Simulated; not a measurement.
In PBE+D3(BJ) (plane waves, PAW), SiO2 in the hexagonal phase (P6_3/mmc; Si on 2c, O on 4f) relaxes to a = 2.613 Å, c = 9.879 Å. Si has 6 nearest neighbours from 1.86 Å (trigonal prismatic); O has 3 nearest neighbours from 1.86 Å (trigonal pyramidal). Its formation energy from the elements is -1.73 eV/atom, with no fitted shifts.

It is gapped at this level: 3.13 eV (indirect). HSE06 on the same cell gives 4.91 eV. Electrons at the band edge weigh 0.32, 0.32, 0.83 mₑ (principal values).

Perturbation theory gives ε∞ = 3.89 (xx = yy), 2.67 (zz). Born charges are Si +3.11, O -1.55 e. The phonon dispersion is unstable, down to 272i cm⁻¹. Without the LO–TO term the highest mode at Γ lies at 889 cm^-1. Bader charges are Si +3.10, O -1.55 e.

The cell is a constructed one: a structure type filled with these elements; the Crystallography Open Database files this formula in space group No. 194, but the cells were not matched. It is not the phase usual at ambient conditions (space group No. 92, 152, 154). The PBE+D3(BJ) relaxation kept the symmetry of its start. The volume moved by 33 % from the start of the relaxation. The references are the lowest solids computed at this level, not always the standard phases (solids in place of the gases).

Potentials: the later of the program's two PAW sets.
